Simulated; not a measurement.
ZnGeP$_{2}$ (chalcopyrite, I-42d) under volume change, HSE06 (plane waves, PAW), shape and atoms relaxed at each volume.

| V (Å³/atom) | E − E(relaxed) (meV/atom) | P (GPa) | gap on the k-mesh (eV) |
|---|---|---|---|
| 18.308 | 50.1 | 9.65 | 1.80 |
| 18.912 | 21.0 | 5.90 | 1.86 |
| 19.515 | 5.0 | 2.71 | 1.91 |
| 20.119 | 0.0 | 0.00 | 1.95 |
| 20.723 | 4.4 | -2.30 | 1.99 |
| 21.326 | 16.9 | -4.25 | 1.87 |
| 21.930 | 36.1 | -5.91 | 1.66 |

### Question
What does a third-order Birch–Murnaghan fit give for V₀, B₀ and B′?

### Answer
V₀ = 20.12 Å³/atom, B₀ = 83.0 GPa, B′ = 4.4.

The cell was relaxed with HSE06 under the symmetry of its start. Spin–orbit coupling is left out wherever it is not named.

Potentials: the later of the program's two PAW sets.
